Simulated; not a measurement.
LiF (rock salt, Fm-3m) at seven volumes, the unnamed program at the PBEsol level (PAW), scaled uniformly. One row is withheld.

| V (Å³/atom) | P (GPa) | gap on the k-mesh (eV) |
|---|---|---|
| 7.316 | 8.24 | 9.96 |
| 7.557 | 5.04 | 9.64 |
| 7.798 | 2.31 | 9.34 |
| 8.039 | -0.02 | 9.06 |
| 8.281 | ? | ? |
| 8.522 | -3.72 | 8.56 |
| 8.763 | -5.18 | 8.33 |

Q: Fit the shown pressures and predict the withheld one.

A: P = (3/2)B₀(x^(7/2) − x^(5/2))[1 + (3/4)(B′ − 4)(x − 1)] with x = (V₀/V)^(2/3). Least squares on the six rows gives V₀ = 8.037 Å³/atom, B₀ = 71.9 GPa, B′ = 4.23. At V = 8.281, x = 0.9803 and P = -2.02 GPa. The run itself gave -2.01 GPa.

Q: Do the same for the gap.

A: A parabola in y = ln(V/V₀) gives E_g = 9.06 + (-9.0)y + (6)y² eV; at y = 0.0299 that is 8.80 eV. The run gave 8.80 eV.

The PBEsol relaxation kept the symmetry of its start.

Potentials: the earlier of the program's two PAW sets. The files were generated under PBE; for other functionals the program regenerates the frozen cores, and for LDA and PBEsol the local potential too.
